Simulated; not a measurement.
CsH (rock salt, Fm-3m) at seven volumes, the unnamed program at the PBE level (PAW), scaled uniformly. One row is withheld.

```
V (Å³/atom)  P (GPa)  gap on the k-mesh (eV)
-----------  -------  ----------------------
30.295          1.03                    2.25
31.294          0.64                    2.29
32.293             ?                       ?
33.292          0.00                    2.36
34.290         -0.25                    2.39
35.289         -0.47                    2.41
36.288         -0.66                    2.43
```

### Question
Fit the shown pressures and predict the withheld one.

### Answer
P = (3/2)B₀(x^(7/2) − x^(5/2))[1 + (3/4)(B′ − 4)(x − 1)] with x = (V₀/V)^(2/3). Least squares on the six rows gives V₀ = 33.303 Å³/atom, B₀ = 9.1 GPa, B′ = 3.86. At V = 32.293, x = 1.0207 and P = 0.30 GPa. The run itself gave 0.30 GPa.

### Question
Do the same for the gap.

### Answer
A parabola in y = ln(V/V₀) gives E_g = 2.36 + (1.0)y + (-2)y² eV; at y = -0.0308 that is 2.33 eV. The run gave 2.33 eV.

The workflow started from an entry of the Crystallography Open Database (COD). Whether it is the stable phase at ambient conditions was not checked. Symmetry was held in the PBE relaxation; whether a distortion lowers the energy is not shown. Spin–orbit coupling is left out wherever it is not named.

Potentials: the later of the program's two PAW sets.
